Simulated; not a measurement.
## Polymorphs of VSbS

These are results of DFT PBE, scalar-relativistic, plane waves, PAW, not measurements. All cells share a 420 eV cutoff and Γ-centred k meshes spaced at most about 0.3 Å⁻¹ (about 0.25 or finer for metals, 2π included). Spin is collinear in cells that carry moments; the others ran without spin or lost their moments.

The zero of energy is the elements' standard structures at the same level; no fitted shifts are applied.

All energies are static (0 K, no zero-point motion). Only the structures computed here compete, so a lower one can exist. For metals, differences of a few meV/atom aren't resolved. These runs have no spin–orbit coupling, which can matter for Sb. No Hubbard U is applied to the 3d shell of V. The reference form of S is held partly by dispersion forces, which this level lacks. The magnetic state reached may not be the lowest.

Invented guesses were relaxed alike, and ends that match in structure, energy and magnetic state were merged. ΔE counts from the first row. Coordination counts S or Sb atoms around V (for each partner element, those within 1.25 times its shortest distance or 1.15 times the sum of covalent radii, where it is the nearest in units of that sum or under 1.3; a plus sign parts groups by distance over the sum of covalent radii). The ends were matched against large subsets of the Crystallography Open Database and the Materials Project, so a missing match doesn't prove that a structure is unreported.

```csv
#,reached from,type and space group,atoms,Å³/atom,coordination,ΔE (meV/atom),gap on mesh (eV),moments,in databases
1,random cell,P4/mmm (No. 123),3,20.7,V 6,0,0.00,"parallel, 1.3 μB",no match
2,ErCuGe type (P-6m2),P-6m2 (No. 187),3,17.9,V 9,214,0.00,"parallel, 0.4 μB",no match
3,HfGeSe type (P4/nmm),P4/nmm (No. 129),6,20.7,V 1+8,333,0.00,"parallel, 2.0 μB",no match
4,random cell,P4/mmm (No. 123),3,22.4,V 4,339,0.00,"parallel, 2.1 μB",no match
5,SrZnGe type (P-6m2),P-6m2 (No. 187),3,19.1,V 3+6,781,0.00,none,no match
```

The lowest: Space group P4/mmm (No. 123), tetragonal, a = 3.284 Å, c = 5.756 Å. Around V lie 4 S at 2.32 Å and 2 Sb at 2.88 Å; Sb is surrounded by 2 V at 2.88 Å, 4 Sb at 3.28 Å and 8 S at 3.70 Å; S has 4 V at 2.32 Å, 4 S at 3.28 Å and 8 Sb at 3.70 Å. Its energy over the elements is −0.30 eV/atom. It lies below the elements, which doesn't yet make it stable against other compounds or structures. An observed structure of this formula, if there is one, may be missing.

```cif
data_structure
_symmetry_space_group_name_H-M 'P 1'
_symmetry_Int_Tables_number 1
_cell_length_a 3.2842
_cell_length_b 3.2842
_cell_length_c 5.7563
_cell_angle_alpha 90.000
_cell_angle_beta 90.000
_cell_angle_gamma 90.000
_cell_volume 62.09
loop_
_atom_site_label
_atom_site_type_symbol
_atom_site_fract_x
_atom_site_fract_y
_atom_site_fract_z
_atom_site_occupancy
V1 V 0.00000 0.00000 0.50000 1
Sb1 Sb 0.00000 0.00000 0.00000 1
S1 S 0.50000 0.50000 0.50000 1
```

The second: Space group P-6m2 (No. 187), hexagonal, a = 4.189 Å, c = 3.529 Å. V is surrounded by 3 S at 2.42 Å and 6 Sb at 2.99 Å; Sb has 6 S at 2.99 Å, 6 V at 2.99 Å and 2 Sb at 3.53 Å; S has 3 V at 2.42 Å and 6 Sb at 2.99 Å. Counting S or Sb atoms around V, the first has V 6 and the second has V 9. Cells relaxed within their symmetry can be saddle points. Some structure types and database cells were kept out of the candidates from the start, so a known form may be missing.
